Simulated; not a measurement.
The relaxed structure here is a generated cell of TiC: the first start was made by placing the elements on the sites of a structure type, and the end was not matched to a known phase here, so it may be hypothetical. Known forms of TiC include space group No. 225.

A relaxed structure of TiC. Space group P4/nmm (No. 129). Calculation: PBEsol (plane waves to 420 eV, PAW, scalar-relativistic).

```cif
data_C2Ti2
_chemical_formula_sum 'C2 Ti2'
_space_group_name_H-M_alt 'P 1'
_space_group_IT_number 1
_cell_length_a 3.92926
_cell_length_b 3.92926
_cell_length_c 2.67779
_cell_angle_alpha 90.000
_cell_angle_beta 90.000
_cell_angle_gamma 90.000
loop_
_space_group_symop_operation_xyz
  'x, y, z'
loop_
_atom_site_label
_atom_site_type_symbol
_atom_site_fract_x
_atom_site_fract_y
_atom_site_fract_z
_atom_site_occupancy
C1 C 0.00000 0.00000 0.00000 1
C2 C 0.50000 0.50000 0.00000 1
Ti1 Ti 0.00000 0.50000 0.24545 1
Ti2 Ti 0.50000 0.00000 0.75455 1
```

```json
{
  "volume_per_atom": "10.34 Å³",
  "density": "4.81 g/cm³",
  "band_gap": "no gap (metallic)",
  "Density of states at the Fermi level": "about 0.20 states/eV/atom (0.05 eV Fermi–Dirac broadening, 12×12×17 k-mesh)",
  "shortest_distances": "C–Ti 2.07 Å; Ti–Ti 2.68 Å; C–C 2.68 Å",
  "k-mesh": "12×12×17"
}
```

Band energies at high-symmetry points (eV from the Fermi level; labels of this space group; no spin-orbit coupling), from −5 eV up to 1.5 eV:

```json
[
 {"point": "Γ", "energies": "-3.69 -3.69 -3.40 -1.39 -0.68 0.06 0.06 0.06"},
 {"point": "X", "energies": "-4.17 -4.17 -3.36 -3.36 -1.61 -1.61"},
 {"point": "M", "energies": "-2.81 -2.81 -1.03 -1.03 1.22 1.22"},
 {"point": "Z", "energies": "-4.55 -4.41 -4.41 -2.17 -2.17 0.81 1.40"},
 {"point": "R", "energies": "-3.98 -3.98 -2.50 -2.50"},
 {"point": "A", "energies": "-4.29 -4.29 -1.82 -1.82 0.71 0.71"}
]
```

No spin polarisation in the result.

The run could not lose the symmetry of its start: the end is stationary, and may be a saddle point rather than a minimum.

It was reached from a disturbed copy of a P4mm (No. 99) cell, against which it lies -0.27 eV/atom.
